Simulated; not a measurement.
Total density of states per atom from DFT-PBE with PAW potentials, in 0.25 eV bins, energy from the valence-band maximum:

| E (eV) | states/eV/atom |
|---|---|
| -7.85 | 0.60 |
| -7.60 | 0.54 |
| -7.35 | 0.27 |
| -7.10 | 0.25 |
| -6.85 | 0.21 |
| -6.60 | 0.20 |
| -6.35 | 0.23 |
| -6.10 | 0.32 |
| -5.85 | 0.46 |
| -5.60 | 0.84 |
| -5.35 | 0.60 |
| -5.10 | 0.68 |
| -4.85 | 0.76 |
| -4.60 | 0.62 |
| -4.35 | 0.35 |
| -4.10 | 0.53 |
| -3.85 | 0.53 |
| -3.60 | 0.62 |
| -3.35 | 0.61 |
| -3.10 | 0.55 |
| -2.85 | 0.75 |
| -2.60 | 0.72 |
| -2.35 | 0.71 |
| -2.10 | 0.57 |
| -1.85 | 0.60 |
| -1.60 | 0.51 |
| -1.35 | 0.33 |
| -1.10 | 0.23 |
| -0.85 | 0.16 |
| -0.60 | 0.14 |
| -0.35 | 0.10 |
| -0.10 | 0.07 |
| 0.15 | 0.00 |
| 0.40 | 0.00 |
| 0.65 | 0.01 |
| 0.90 | 0.04 |
| 1.15 | 0.06 |
| 1.40 | 0.09 |
| 1.65 | 0.17 |
| 1.90 | 0.48 |
| 2.15 | 0.62 |
| 2.40 | 0.61 |
| 2.65 | 0.57 |
| 2.90 | 0.60 |
| 3.15 | 0.58 |
| 3.40 | 0.34 |
| 3.65 | 0.34 |
| 3.90 | 0.33 |
| 4.15 | 0.36 |
| 4.40 | 0.43 |
| 4.65 | 0.49 |
| 4.90 | 0.59 |
| 5.15 | 0.57 |
| 5.40 | 0.54 |

Task: Which compound is it?
A) MgO, rock salt
B) ZrO2, P6_3/mmc (Zr on 2c, O on 4f)
C) SnO, Pmmn (Sn on 2b, O on 2a)
D) La2O3, La2O3 or Ni2Al3 type

Result: C, SnO, Pmmn (Sn on 2b, O on 2a). Top 1 eV of the valence band: O 2p 42 %, Sn 5s 38 %, Sn 5p 16 %. Bottom 1 eV of the conduction band: Sn 5p 71 %, O 2s 10 %, O 2p 7 %, outside the projected shells 7 %. Projections are on Löwdin-orthogonalised atomic valence shells; empty p or d shells of many metals are not among them.

The cell lies within 0.08 Å of space group P4/nmm, so the lower symmetry may be a remainder of the relaxation. Symmetry was held in the PBE relaxation. A crystal of weakly bound layers computed without a dispersion correction: the cell and the soft elastic constants depend strongly on that. Spin–orbit coupling is left out wherever it is not named.

Potentials: the later of the program's two PAW sets.
